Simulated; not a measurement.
Bi2VTe4:
```yaml
crystal:
  lattice:
    - [4.32473, 0.00000, 0.00000]
    - [-2.16237, 3.74533, 0.00000]
    - [0.00000, 0.00000, 48.00000]
  atoms:
    - { symbol: Te, position: [0.00000, 0.00000, 0.61204] }
    - { symbol: Bi, position: [0.66667, 0.33333, 0.42430] }
    - { symbol: Te, position: [0.66667, 0.33333, 0.52972] }
    - { symbol: Bi, position: [0.33333, 0.66667, 0.57570] }
    - { symbol: Te, position: [0.33333, 0.66667, 0.47028] }
    - { symbol: V, position: [0.00000, 0.00000, 0.50000] }
    - { symbol: Te, position: [0.00000, 0.00000, 0.38796] }
```
The run is spin-polarised.
Free-standing layer in the xy plane with vacuum along z and no interaction between images.

Relaxed with PBE.

All from DFT-PBE with PAW potentials, unless another level is named. Give the magnetic order.

ferromagnetic.

Next, the net moment?

0.43 μB per atom.

Space group P-3m1 (MnBi2Te4-type). The layer was typed in or built on a layer type; whether it exists free-standing was not checked. The cell was relaxed with PBE under the symmetry of its start; its stability against distortions is not shown here. The final state is ferromagnetic, chosen from 3 collinear starts compared on coarse meshes (ties went to the first, and starts can fall back to one state), not a proven ground state. No Hubbard U is applied. Spin–orbit coupling is left out wherever it is not named.

Potentials: the later of the program's two PAW sets.
